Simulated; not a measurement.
A run. Input:

Input:
```yaml
crystal:
  lattice:
    - [4.0547997931, 0.0, 0.0]
    - [0.0, 4.0547997931, 0.0]
    - [0.0, 0.0, 6.9715515727]
  atoms:
    - { symbol: La, position: [0.0, 0.5, 0.7700231524] }
    - { symbol: La, position: [0.5, 0.0, 0.2299768476] }
    - { symbol: S, position: [0.5, 0.0, 0.6516285268] }
    - { symbol: S, position: [0.0, 0.5, 0.3483714732] }
    - { symbol: F, position: [0.5, 0.5, 0.0] }
    - { symbol: F, position: [0.0, 0.0, 0.0] }
kpoints:
  mp_grid: { grid: [7, 7, 4] }
  band_path:
    path:
      - [[0.0, 0.0, 0.0], [0.0, 0.5, 0.0], [0.5, 0.5, 0.0], [0.0, 0.0, 0.0], [0.0, 0.0, 0.5], [0.0, 0.5, 0.5], [0.5, 0.5, 0.5], [0.0, 0.0, 0.5]]  # Γ-X-M-Γ-Z-R-A-Z
      - [[0.0, 0.5, 0.0], [0.0, 0.5, 0.5]]  # X-R
      - [[0.5, 0.5, 0.0], [0.5, 0.5, 0.5]]  # M-A
      - [VBM, CBM]
    npoints: 12
hamiltonian:
  xc: r2scan
  pseudopotentials: { paw: { folder: ./paw }, kind: paw }
scf:
  n_extra_bands: 12
  convergence: { dr2_threshold: 0.0000000001 }
  occupations: { method: fixed }
checkpoint: { write: static.run }
output:
  forces: true
  stress: true
  eigenvalues: true
  cutoff_correction: 700 eV
  dos:
    e_range: [-15.0, 12.0]
    de: 0.05
    nscf_kmesh: { grid: [10, 10, 6] }
    projected: { site_lists: { cell: [F, La, S] } }
```

Output (shortened):

```
La: projections on atomic orbitals take those of the free atom [Kr 4d10] 4f0 5s2 5p6 5d1 6s2, of charge +0.00 (hamiltonian.pseudopotentials.projection_atoms) …
Pseudopotential: La, paw, valence charge 11
Pseudopotential: S, paw, valence charge 6
Pseudopotential: F, paw, valence charge 7
Functional definition: r2SCAN
Crystal: 6 atoms, lattice volume = 114.622 Å³
Basis set: ecut = 500 eV, 2961 PW (Γ), exchange–correlation on 120×120×216 points (64 copies of the dense FFT grid, shifted against one another)
Bands: 36, of which v1, the nominal top of the filled ones, is band 24 counted from 1 (23 counted from 0)
Symmetry: 16 space group operations
Space group: P4/nmm (ITA 129), of the structure as read, at distance tolerance 4.9e-5 Å
k-points: 30 of 196
SCF iter   1: F=—  HF=-15998.175403 eV  |F-HF|=—  |Δ(HF+E_count)|=         —  Δρ=4.14e-1  dr2=3.28e2  dr2_τ=5.71e0  ethr=3.10e-3  ⟨swp⟩=5.2  Hψ=4534  notcnv=0  defer=177
WARN: iter 1: σ=0 fill of 24 bands saw a band overlap (occupied 11.3066 eV > unoccupied 10.9317 eV) — on an unconverged iterate often a transient of an (band_overlap_at_count)
preconditioner: auto → Resta (q_TF=auto, 2.360 Å⁻¹)
SCF iter   2: F=—  HF=-15992.314913 eV  |F-HF|=—  |Δ(HF+E_count)|=    5.86e0  Δρ=2.72e-1  dr2=5.17e1  dr2_τ=7.95e0  ethr=3.10e-3  ⟨swp⟩=6.8  Hψ=5473  notcnv=0  defer=271
SCF iter   3: F=—  HF=-15978.961821 eV  |F-HF|=—  |Δ(HF+E_count)|=    1.34e1  Δρ=1.14e-1  dr2=1.17e1  dr2_τ=4.71e-1  ethr=3.10e-3  ⟨swp⟩=4.4  Hψ=2952  notcnv=0  defer=269
SCF iter   4: F=—  HF=-15975.853867 eV  |F-HF|=—  |Δ(HF+E_count)|=    3.11e0  Δρ=1.72e-2  dr2=2.85e-1  dr2_τ=3.73e-2  ethr=3.10e-3  ⟨swp⟩=6.6  Hψ=3796  notcnv=0  defer=275
SCF iter   5: F=—  HF=-15975.845995 eV  |F-HF|=—  |Δ(HF+E_count)|=   7.87e-3  Δρ=4.13e-3  dr2=4.78e-2  dr2_τ=1.15e-3  ethr=5.94e-4  ⟨swp⟩=5.1  Hψ=2350  notcnv=0  defer=298
SCF iter   6: F=—  HF=-15975.847694 eV  |F-HF|=—  |Δ(HF+E_count)|=   1.70e-3  Δρ=5.47e-3  dr2=4.14e-2  dr2_τ=1.58e-3  ethr=9.96e-5  ⟨swp⟩=3.8  Hψ=1872  notcnv=0  defer=297
SCF iter   7: F=—  HF=-15975.838578 eV  |F-HF|=—  |Δ(HF+E_count)|=   9.12e-3  Δρ=2.21e-3  dr2=1.02e-2  dr2_τ=1.95e-4  ethr=8.63e-5  ⟨swp⟩=3.2  Hψ=1463  notcnv=0  defer=299
SCF iter   8: F=—  HF=-15975.835759 eV  |F-HF|=—  |Δ(HF+E_count)|=   2.82e-3  Δρ=1.04e-3  dr2=1.91e-3  dr2_τ=4.68e-5  ethr=2.13e-5  ⟨swp⟩=4.9  Hψ=1706  notcnv=0  defer=301
SCF iter  13: F=-15975.835163 eV  HF=-15975.835163 eV  |F-HF|=1.27e-11  |Δ(HF+E_count)|=  1.38e-10  Δρ=1.44e-7  dr2=2.30e-11  dr2_τ=1.13e-12  ethr=1.00e-12  ⟨swp⟩=16.9  Hψ=8853  notcnv=0
SCF 1 converged in 13 iterations: F = -15975.835163 eV  dr2 = 2.30e-11
NSCF: frozen V_eff on 40 k-points
NSCF: frozen V_eff on 40 k-points
NSCF: frozen V_eff on 34 k-points
NSCF: frozen V_eff on 6 k-points
NSCF: frozen V_eff on 5 k-points
NSCF: frozen V_eff on 5 k-points
NSCF: frozen V_eff on 5 k-points
NSCF: frozen V_eff on 5 k-points
NSCF: frozen V_eff on 124 k-points
NSCF: frozen V_eff on 84 k-points
SCF converged after 13 iterations
Free energy (F): -15975.835163 eV
Harris-Foulkes:  -15975.835163 eV  (|F-HF|=1.27e-11)
Internal energy: -15975.835163 eV  (E = F + TS)
E sigma→0 (E₀):  -15975.835163 eV
Estimated correction to a cutoff of 700 eV: -0.016007 eV
Fermi energy:    8.938876 eV
--- Per-component energies (eV) ---
  E_band       = -112.442811
  E_kinetic    = 981.444416
  E_local      = -2123.308163  (includes V_loc(G=0)·N_el)
  E_nonlocal   = 413.553637
  E_hartree    = 808.048039
  E_xc         = -594.530164
  E_vxc        = -721.043156  (∫ρ·V_xc dr)
  E_paw        = -12526.868634  (= ΣΔE_a)
  E_vpaw       = -319.410435  (= ΣTr[D̂ρ^β])
  E_aug_tail   = 0.000570  (compensation charges beyond the density's cutoff)
  E_vtau       = 40.224199  (kinetic-family band-sum trace: ∫τ·v_τ [+ j·A + Jᵃ·Aᵃ] dr)
  E_ewald      = -2934.028993
  E_core_change = -0.145871  (= ΣΔE_core)
  E_smearing   =  0.000000  (= −TS)
  E_closure    = 0.000000  (closes the sum)
  Σ components = -15975.835163   (vs F -15975.835163, Δ=0.00e0)
  [band-id]    e_kinetic+e_local+e_nonlocal+2·e_hartree+e_vxc+e_vpaw+e_augmentation_tail+e_vtau = -112.442854   (vs E_band -112.442811, Δ=-4.34e-5)
--- Forces (eV/Å), atoms counted from 1 ---
  atom   1  La     0.00000000     0.00000000     0.00129816
  atom   2  La     0.00000000     0.00000000    -0.00129816
  atom   3  S      0.00000000     0.00000000    -0.00069182
  atom   4  S      0.00000000     0.00000000     0.00069182
  atom   5  F      0.00000000     0.00000000     0.00000000
  atom   6  F      0.00000000     0.00000000     0.00000000
  max |Σ_I F_I| component: 1.08e-19 eV/Å
--- Stress (GPa, compression-positive) ---
       -0.008498       0.000000       0.000000
        0.000000      -0.008498       0.000000
        0.000000       0.000000      -0.000643
  P = ⅓ Tr σ = -0.0059 GPa (-0.059 kbar)
--- Band table (eV; the first three rows and the last of 30) ---
  k-point 0: bands = ["-23.6097", "-23.5197", "-15.9932", "-15.6478", "-6.8119", "-6.7812", "-6.7812", "-6.6939", "-6.6245", "-6.6245", "-2.4208", "-2.2550", "3.1773", "3.1773", "3.3622", "3.5195", "4.3366", "4.3366", "6.7197", "7.6561", "7.6561", "8.8632", …
  k-point 1: bands = ["-23.6046", "-23.5250", "-15.9926", "-15.6478", "-6.9521", "-6.7677", "-6.7677", "-6.6387", "-6.6387", "-6.5443", "-2.4661", "-2.2074", "3.1858", "3.1858", "3.3594", "3.5189", "4.3221", "4.3221", "6.7423", "7.7104", "7.7104", "8.6143", …
  k-point 2: bands = ["-23.5988", "-23.5310", "-15.9920", "-15.6478", "-7.0261", "-6.7503", "-6.7503", "-6.6568", "-6.6568", "-6.4607", "-2.5014", "-2.1697", "3.1944", "3.1944", "3.3566", "3.5156", "4.3075", "4.3075", "6.7968", "7.7703", "7.7703", "8.2870", …
  k-point 29: bands = ["-23.4843", "-23.4809", "-15.9342", "-15.9176", "-7.1206", "-7.0639", "-6.8655", "-6.8572", "-6.7238", "-6.7086", "-2.2279", "-2.2196", "2.9924", "3.0914", "3.8597", "3.8799", "4.3786", "4.4470", "6.5137", "6.5617", "7.8713", "7.8795", …
```

Cost: around 2.1 core-minutes (rough) on shared cores.

The workflow started from a Materials Project entry (that database holds measured and hypothetical structures alike); the Crystallography Open Database files this formula in space group No. 129, but the cells were not matched. Its standing as an ambient phase is unchecked. Symmetry was held in the r²SCAN relaxation; whether a distortion lowers the energy is not shown. Spin–orbit coupling is left out wherever it is not named.

Potentials: the earlier of the program's two PAW sets. The files were generated under PBE; for other functionals the program regenerates the frozen cores, and for LDA and PBEsol the local potential too.

The program is a plane-wave DFT code.
